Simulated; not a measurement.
A starting guess for ZrO2:

```
CELL_PARAMETERS angstrom
      5.26000     0.00000     0.00000
      0.00000     5.06800     0.00000
      0.00000     0.00000     5.07700
ATOMIC_POSITIONS crystal
  Zr 0.97000 0.73300 0.75000
  Zr 0.03000 0.26700 0.25000
  Zr 0.47000 0.26700 0.75000
  Zr 0.53000 0.73300 0.25000
  O  0.63900 0.93200 0.89400
  O  0.36100 0.06800 0.39400
  O  0.13900 0.06800 0.89400
  O  0.86100 0.93200 0.39400
  O  0.77100 0.46300 0.00000
  O  0.22900 0.53700 0.50000
  O  0.27100 0.53700 0.00000
  O  0.72900 0.46300 0.50000
```

**Question.** What pressure and largest force component does PBEsol in a plane-wave PAW code find here?

**Answer.** -0.9 GPa and 0.17 eV/Å.

**Question.** Cell and atoms are relaxed under the start's symmetry. What changes?

**Answer.** The volume shrinks by 0.5 % and the energy changes by -1 meV/atom; space group Pca2_1. Structure at the end of this first relaxation, on a coarse k-mesh:
```
CELL_PARAMETERS angstrom
      5.25681     0.00000     0.00000
      0.00000     5.05039     0.00000
      0.00000     0.00000     5.07080
ATOMIC_POSITIONS crystal
  Zr 0.96866 0.73278 0.75268
  Zr 0.03134 0.26722 0.25268
  Zr 0.46866 0.26722 0.75268
  Zr 0.53134 0.73278 0.25268
  O  0.63285 0.92997 0.89133
  O  0.36715 0.07003 0.39133
  O  0.13285 0.07003 0.89133
  O  0.86715 0.92997 0.39133
  O  0.76796 0.46182 0.99999
  O  0.23204 0.53818 0.49999
  O  0.26796 0.53818 0.99999
  O  0.73204 0.46182 0.49999
```

The cell was relaxed with PBEsol under the symmetry of its start. The run is not spin-polarised.

Potentials: the later of the program's two PAW sets.
